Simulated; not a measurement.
Input:

HfO2:
```cif
data_Hf2O4
_chemical_formula_sum 'Hf2 O4'
_space_group_name_H-M_alt 'P 1'
_space_group_IT_number 1
_cell_length_a 3.57679
_cell_length_b 3.57679
_cell_length_c 5.20265
_cell_angle_alpha 90.000
_cell_angle_beta 90.000
_cell_angle_gamma 90.000
loop_
_space_group_symop_operation_xyz
  'x, y, z'
loop_
_atom_site_label
_atom_site_type_symbol
_atom_site_fract_x
_atom_site_fract_y
_atom_site_fract_z
_atom_site_occupancy
Hf1 Hf 0.00000 0.00000 0.00000 1
Hf2 Hf 0.50000 0.50000 0.50000 1
O1 O 0.00000 0.50000 0.19615 1
O2 O 0.00000 0.50000 0.69615 1
O3 O 0.50000 0.00000 0.30385 1
O4 O 0.50000 0.00000 0.80385 1
```

This is the r²SCAN-relaxed structure.

Question: All from r²SCAN in a plane-wave PAW code, unless another level is named. Predict the Bader charges.

Answer: Hf +2.74, O -1.37 e.

Space group P4_2/nmc. This is a known high-temperature phase of the composition, computed here at zero pressure and temperature. Symmetry was held in the r²SCAN relaxation; its stability against distortions is not shown here. No spin polarisation was allowed. Scalar-relativistic: spin–orbit coupling is off unless named, which matters more the heavier the elements.

Potentials: the later of the program's two PAW sets.
